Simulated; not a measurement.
ScBRh3 (cubic perovskite, Pm-3m) is relaxed with the unnamed program at the PBE level (PAW). What lattice parameters of the conventional cell result?

a = 4.117 Å.

Is it a metal or does it have a gap at this level?

No gap at this level.

The workflow started from an entry of the Crystallography Open Database (COD). Whether it is the stable phase at ambient conditions was not checked. The PBE relaxation kept the symmetry of its start; its stability against distortions is not shown here. The run is not spin-polarised. Scalar-relativistic: spin–orbit coupling is off unless named, which matters more the heavier the elements.

Potentials: the later of the program's two PAW sets.
